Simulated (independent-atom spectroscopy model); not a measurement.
X-ray reflectivity of SiO₂ / SrTiO₃

Model calculation of the specular X-ray reflectivity by Parratt recursion with Névot-Croce roughness and Henke factors; no beam divergence or background; θ is the grazing angle of incidence, not 2θ. Photon energy 8047.8 eV; layers from the top.

```
 layer  density (g/cm³)  thickness (nm)  roughness of its top (nm)
  SiO₂             2.12            3.96                       0.41
SrTiO₃             5.12       substrate                       0.46
```

(θ (°), log₁₀ R): (0.100, -0.01), (0.150, -0.01), (0.200, -0.02), (0.250, -0.04), (0.300, -0.12), (0.350, -1.00), (0.400, -1.62), (0.450, -2.15), (0.500, -2.68), (0.550, -3.26), (0.600, -3.81), (0.650, -3.84), (0.700, -3.61), (0.750, -3.46), (0.800, -3.37), (0.850, -3.34), (0.900, -3.34), (0.950, -3.36), (1.000, -3.41), (1.050, -3.47), (1.100, -3.55), (1.150, -3.64), (1.200, -3.75), (1.250, -3.87), (1.300, -4.01), (1.350, -4.17), (1.400, -4.35), (1.450, -4.56), (1.500, -4.82), (1.550, -5.14), (1.600, -5.56), (1.650, -6.24), (1.700, -7.40), (1.750, -6.29), (1.800, -5.83), (1.850, -5.58), (1.900, -5.44), (1.950, -5.36), (2.000, -5.31), (2.050, -5.30), (2.100, -5.31), (2.150, -5.34), (2.200, -5.39), (2.250, -5.46), (2.300, -5.54), (2.350, -5.64), (2.400, -5.76), (2.450, -5.91), (2.500, -6.07), (2.550, -6.27), (2.600, -6.51), (2.650, -6.80), (2.700, -7.19), (2.750, -7.75), (2.800, -8.51), (2.850, -8.04), (2.900, -7.57), (2.950, -7.32), (3.000, -7.17), (3.050, -7.08)

The reflectivity stays below one half from 0.35° on. Away from its ends the grid shows 3 minima deeper than 0.02 in log₁₀ R, and log₁₀ R is -7.1 at 3.05°.
